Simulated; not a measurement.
AlP in space group P6_222 (No. 180; Al on 3d, P on 3c) at seven volumes, PBE (plane waves, PAW), shape and atoms relaxed at each. One row is withheld.

```tsv
V (Å³/atom)	P (GPa)	gap on the k-mesh (eV)
16.922	?	?
17.480	6.37	0.88
18.038	2.94	0.92
18.596	0.00	0.95
19.153	-2.51	0.98
19.711	-4.66	1.01
20.269	-6.49	1.03
```

Fit the shown pressures and predict the withheld one.

P = (3/2)B₀(x^(7/2) − x^(5/2))[1 + (3/4)(B′ − 4)(x − 1)] with x = (V₀/V)^(2/3). Least squares on the six rows gives V₀ = 18.596 Å³/atom, B₀ = 90.4 GPa, B′ = 4.22. At V = 16.922, x = 1.0649 and P = 10.41 GPa. The run itself gave 10.38 GPa.

Do the same for the gap.

A parabola in y = ln(V/V₀) gives E_g = 0.95 + (1.1)y + (-2)y² eV; at y = -0.0943 the fit gives 0.84 eV before its coefficients are rounded. The run gave 0.79 eV, so this parabola does not carry over to the smallest volume; the edges may move to other bands or points.

The start of the workflow was typed in or built on a structure type; neither database checked (COD, Materials Project) lists it. It is not the phase usual at ambient conditions (space group No. 216). The cell was relaxed with PBE under the symmetry of its start; whether a distortion lowers the energy is not shown.

Potentials: the earlier of the program's two PAW sets.
